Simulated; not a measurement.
Energy against volume for AlCu (space group C2/m)

AlCu (space group C2/m)

```yaml
crystal:
  lattice:
    - [4.06181, 0.00000, 0.00000]
    - [-2.02843, 5.96940, 0.00000]
    - [-2.02914, -2.05941, 5.61310]
  atoms:
    - { symbol: Al, position: [0.00000, 0.50000, 0.50000] }
    - { symbol: Al, position: [0.69525, 0.85067, 0.53995] }
    - { symbol: Al, position: [0.30475, 0.14933, 0.46005] }
    - { symbol: Al, position: [0.38288, 0.76058, 0.00513] }
    - { symbol: Al, position: [0.61712, 0.23942, 0.99487] }
    - { symbol: Cu, position: [0.00000, 0.00000, 0.00000] }
    - { symbol: Cu, position: [0.01906, 0.27692, 0.76097] }
    - { symbol: Cu, position: [0.98094, 0.72308, 0.23903] }
    - { symbol: Cu, position: [0.33657, 0.44624, 0.22723] }
    - { symbol: Cu, position: [0.66343, 0.55376, 0.77277] }
```

The volume is varied about the relaxed value V₀ at fixed cell shape. The atoms relax within the cell's symmetry.

The numbers are results of PBEsol (plane waves to 420 eV, PAW, scalar-relativistic), not measurements. k mesh 12×7×7 (Γ-centred), Fermi-Dirac smearing 0.05 eV. E stands for the smeared free energy. Compression counts positive. With the shape held, the modulus is that of even scaling; a crystal free to change shape is softer. AlCu is run without spin polarisation. AlCu was relaxed with its symmetry unable to fall. The relaxation of AlCu began in P-1 and ended in this group. The zero of ΔE is the relaxed starting cell.

```json
[
 {"V (Å³/cell)": "127.93", "ΔE (kJ/mol of atoms)": "2.1", "P (GPa)": "9.0"},
 {"V (Å³/cell)": "129.57", "ΔE (kJ/mol of atoms)": "1.3", "P (GPa)": "7.0"},
 {"V (Å³/cell)": "131.20", "ΔE (kJ/mol of atoms)": "0.7", "P (GPa)": "5.0"},
 {"V (Å³/cell)": "132.83", "ΔE (kJ/mol of atoms)": "0.3", "P (GPa)": "3.2"},
 {"V (Å³/cell)": "134.47", "ΔE (kJ/mol of atoms)": "0.1", "P (GPa)": "1.6"},
 {"V (Å³/cell)": "136.10", "ΔE (kJ/mol of atoms)": "0.0", "P (GPa)": "0.0"},
 {"V (Å³/cell)": "137.73", "ΔE (kJ/mol of atoms)": "0.1", "P (GPa)": "-1.5"},
 {"V (Å³/cell)": "139.36", "ΔE (kJ/mol of atoms)": "0.3", "P (GPa)": "-2.8"},
 {"V (Å³/cell)": "141.00", "ΔE (kJ/mol of atoms)": "0.6", "P (GPa)": "-4.1"},
 {"V (Å³/cell)": "142.63", "ΔE (kJ/mol of atoms)": "1.1", "P (GPa)": "-5.3"},
 {"V (Å³/cell)": "144.26", "ΔE (kJ/mol of atoms)": "1.7", "P (GPa)": "-6.4"}
]
```

Read from the data:

The pressure at the smallest volume is 9.0 GPa and the energy cost of the largest compression comes out as 22 meV/atom. The energy cost of the largest expansion is 17 meV/atom and the bulk modulus at fixed cell shape B₀ (third-order Birch-Murnaghan fit) is 126 GPa. The pressure derivative B₀′ (fit) is 4.6 and the equilibrium volume of the fit is 13.61 Å³/atom. The pressure for 5 % compression (fit) is 7.3 GPa.

(A scan under strain: stresses follow from slopes of the energy per volume, elastic moduli from its curvatures.)
